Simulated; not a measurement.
Ru:
```
Ru
1.0
   -1.50919     1.50919     1.50919
    1.50919    -1.50919     1.50919
    1.50919     1.50919    -1.50919
Ru
1
Direct
  0.00000   0.00000   0.00000
```

Relaxed with PBEsol. Special points in fractions of this cell's reciprocal vectors: Γ (0.000, 0.000, 0.000); H (0.500, -0.500, 0.500); N (0.000, 0.000, 0.500); P (0.250, 0.250, 0.250).

**Question.** List the band energies nearest the Fermi level at these points for the unnamed program at the PBEsol level (PAW).

**Answer.** In eV from the Fermi level; about four levels below and three above (degenerate sets whole), none deeper than 8.9 eV; … stands for higher levels left out; points with the same levels are listed once.

```csv
k,below,above
Γ,-8.16 -2.89 -2.89 -2.89,…
H,-6.45 -6.45,…
N,-6.35 -4.69 -0.12,0.37 …
P,-3.89 -3.89 -3.89,…
```

Space group Im-3m (bcc (W type)). The start of the workflow was typed in or built on a structure type; neither database checked (COD, Materials Project) lists it. It is not the phase usual at ambient conditions (space group No. 194). Symmetry was held in the PBEsol relaxation. At this level the phase is mechanically unstable. No spin polarisation was allowed. Scalar-relativistic: spin–orbit coupling is off unless named, which matters more the heavier the elements.

Potentials: the earlier of the program's two PAW sets. The files were generated under PBE; for other functionals the program regenerates the frozen cores, and for LDA and PBEsol the local potential too.
